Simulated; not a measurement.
Consider the following.

CeB$_{6}$:
```
CELL_PARAMETERS angstrom
      4.09040     0.00000     0.00000
      0.00000     4.09040     0.00000
      0.00000     0.00000     4.09040
ATOMIC_POSITIONS crystal
  Ce 0.50000 0.50000 0.50000
  B  0.00000 0.00000 0.69842
  B  0.00000 0.00000 0.30158
  B  0.69842 0.00000 0.00000
  B  0.30158 0.00000 0.00000
  B  0.00000 0.69842 0.00000
  B  0.00000 0.30158 0.00000
```
The run started spin-polarised and ended ferromagnetic (one Ce atom per cell).

This is the PBEsol-relaxed structure.

Problem. All from the unnamed program at the PBEsol level (PAW), unless another level is named. Predict the electronic character.

Solution. metallic (no gap).

Problem. What about the formation energy from the elements (no fitted shifts)?

Solution. -0.50 eV/atom.

Problem. What about the density of states at the Fermi level?

Solution. 0.89 states/eV per atom (mean over ±0.08 eV).

Space group Pm-3m. The first step of the workflow began from a Materials Project structure, measured or hypothetical; the Crystallography Open Database files this formula in space group No. 221, but the cells were not matched. Its standing as an ambient phase is unchecked. Symmetry was held in the PBEsol relaxation; whether a distortion lowers the energy is not shown. The final state is ferromagnetic, chosen from 4 collinear starts compared on coarse meshes (ties went to the first, and starts can fall back to one state), not a proven ground state. Caveat: open 4f shells can settle in a state that is not the lowest. No Hubbard U is applied. The references are the lowest solids computed at this level, not always the standard phases. Scalar-relativistic: spin–orbit coupling is off unless named, which matters more the heavier the elements.

Potentials: the later of the program's two PAW sets.
